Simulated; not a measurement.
ScGe2N4:
```yaml
crystal:
  lattice:
    - [3.12346, 0.00000, 0.00000]
    - [-1.56173, 2.70499, 0.00000]
    - [0.00000, 0.00000, 41.00000]
  atoms:
    - { symbol: N, position: [0.33333, 0.66667, 0.40994] }
    - { symbol: Ge, position: [0.66667, 0.33333, 0.42447] }
    - { symbol: N, position: [0.66667, 0.33333, 0.47022] }
    - { symbol: Sc, position: [0.00000, 0.00000, 0.50000] }
    - { symbol: N, position: [0.33333, 0.66667, 0.52978] }
    - { symbol: Ge, position: [0.33333, 0.66667, 0.57553] }
    - { symbol: N, position: [0.66667, 0.33333, 0.59006] }
```
Free-standing layer in the xy plane with vacuum along z and no interaction between images.

Relaxed with PBE.

Task: All from PBE in a plane-wave PAW code, unless another level is named. Give the highest zone-centre frequency.

Result: 94.3 meV.

Task: What about the dynamical stability at Γ?

Result: no clearly imaginary mode.

Space group P-3m1 (MA2Z4 (octahedral core, outer Z over the far inner Z)-type). The layer was typed in or built on a layer type; whether it exists free-standing was not checked. The PBE relaxation kept the symmetry of its start. The workflow began spin-polarised and lost its moments. The cell computed holds one Sc atom, so no antiferromagnetic order between neighbouring cells was within reach.

Potentials: the later of the program's two PAW sets.
